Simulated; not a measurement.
**Property card for two-dimensional Ag2Pt**

Ag2Pt:
```
Ag2Pt
1.0
    4.63735     0.00000     0.00000
   -2.31867     4.01606     0.00000
    0.00000     0.00000    26.00000
Ag Pt
2 1
Direct
  0.33333   0.66667   0.50000
  0.66667   0.33333   0.50000
  0.00000   0.00000   0.50000
```
Free-standing layer in the xy plane with vacuum along z and no interaction between images.

Method: DFT-r²SCAN+D4 with PAW potentials. Lattice and atoms are relaxed at this level; other levels are named.

Structure:

```yaml
In-plane lattice: a = 4.637 Å
distance_between_the_outermost_nuclei: 0.00 Å
```

Electronic structure:

```yaml
electronic_character: metallic
work_function: 5.91 eV
Gap with spin–orbit coupling: none
```

Space group P6/mmm. The layer was typed in or built on a layer type; whether it exists free-standing was not checked. It is flat by the symmetry kept. Symmetry was held in the r²SCAN+D4 relaxation; whether a distortion lowers the energy is not shown. The run is not spin-polarised. The pairwise dispersion correction was not fitted to metals. Spin–orbit coupling is left out wherever it is not named.

Potentials: the later of the program's two PAW sets.
